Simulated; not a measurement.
ZrMo₂ (cubic Laves (MgCu2 type), space group No. 227) at seven volumes, plane-wave PAW PBEsol, scaled uniformly. One row is withheld.

| V (Å³/atom) | P (GPa) |
|---|---|
| 16.203 | ? |
| 16.737 | 14.11 |
| 17.272 | 6.54 |
| 17.806 | 0.00 |
| 18.340 | -5.65 |
| 18.874 | -10.53 |
| 19.408 | -14.72 |

Problem. Fit the shown pressures and predict the withheld one.

Solution. Third-order Birch–Murnaghan: P = (3/2)B₀(x^(7/2) − x^(5/2))[1 + (3/4)(B′ − 4)(x − 1)] with x = (V₀/V)^(2/3). Least squares on the six rows gives V₀ = 17.806 Å³/atom, B₀ = 202.2 GPa, B′ = 3.90. At V = 16.203, x = 1.0649 and P = 22.93 GPa. The run itself gave 22.87 GPa.

Space group Fd-3m (cubic Laves (MgCu2 type)). The workflow started from an entry of the Crystallography Open Database (COD). Its standing as an ambient phase is unchecked. The PBEsol relaxation kept the symmetry of its start; its stability against distortions is not shown here. The run is not spin-polarised.

Potentials: the later of the program's two PAW sets.
